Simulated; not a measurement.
# InGaP2 and its competing phases

Method: DFT PBE, scalar-relativistic, plane waves, PAW. All cells share a 420 eV cutoff and Γ-centred k meshes spaced at most about 0.3 Å⁻¹ (about 0.25 or finer for metals, 2π included). No spin polarisation.

The zero of energy is the elements' standard structures at the same level; no fitted shifts are applied. The references include black phosphorus.

All energies are static (0 K, no zero-point motion). The reference form of P is held partly by dispersion forces, which this level lacks.

The competitors are the elements and 6 reference phases of this chemical system (from databases or known types: GaP, In3Ga, InGa, InGaP2, InP, InP3), relaxed at the same level; other known phases may be missing.

The candidate was reached from: random cell.

Space group Pmmm (No. 47). a = 3.128 Å, b = 5.083 Å, c = 7.090 Å, α = 90.00°, β = 90.00°, γ = 90.00°
| atom | site | symmetry | x | y | z |
| --- | --- | --- | --- | --- | --- |
| In | 1a | mmm | 0.0000 | 0.0000 | 0.0000 |
| Ga | 1f | mmm | 0.5000 | 0.5000 | 0.0000 |
| P | 2s | mm2 | 0.5000 | 0.0000 | 0.6434 |

Question: Into what would it decompose?

Answer: Its formation energy is 0.512 eV/atom. The lowest competing mixture at this composition is this:

| phase | space group | source | share of atoms | ΔE_f (eV/atom) |
| --- | --- | --- | --- | --- |
| GaP | F-43m (No. 216) | Materials Project | 0.5000 | -0.432 |
| InP | F-43m (No. 216) | Materials Project | 0.5000 | -0.245 |

The mixture lies at -0.339 eV/atom, and the candidate lies 0.85 eV/atom above it. The candidate matches no cell in the subsets of the Crystallography Open Database and the Materials Project at hand. A phase this far over the hull is unlikely to be made. It holds P–P pairs (shortest 2.03 Å).
